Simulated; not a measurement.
Rh:
```xyz
1
Lattice="0.0000 1.8901 1.8901 1.8901 0.0000 1.8901 1.8901 1.8901 0.0000" Properties=species:S:1:pos:R:3 pbc="T T T"
Rh     0.0000     0.0000     0.0000
```

Relaxed with PBEsol. Special points in fractions of this cell's reciprocal vectors: Γ (0.000, 0.000, 0.000); X (0.500, 0.000, 0.500); U (0.625, 0.250, 0.625); K (0.375, 0.375, 0.750); L (0.500, 0.500, 0.500); W (0.500, 0.250, 0.750).

**Question.** List the band energies nearest the Fermi level at these points for PBEsol in a plane-wave PAW code.

**Answer.** In eV from the Fermi level; about four levels below and three above (degenerate sets whole), none deeper than 8.9 eV; … stands for higher levels left out; points with the same levels are listed once.

```csv
k,below,above
Γ,-8.19 -3.20 -3.20 -3.20,…
X,-6.54 -6.16,0.57 1.01 1.01
U,-5.71 -4.94 -2.16 -0.72,0.38 …
L,-6.33 -3.28 -3.28,0.59 0.59 …
W,-5.20 -3.95 -3.95 -1.25,1.02 …
```

Space group Fm-3m (fcc (Cu type)). Symmetry was held in the PBEsol relaxation. The run is not spin-polarised. Scalar-relativistic: spin–orbit coupling is off unless named, which matters more the heavier the elements.

Potentials: the earlier of the program's two PAW sets. The files were generated under PBE; for other functionals the program regenerates the frozen cores, and for LDA and PBEsol the local potential too.
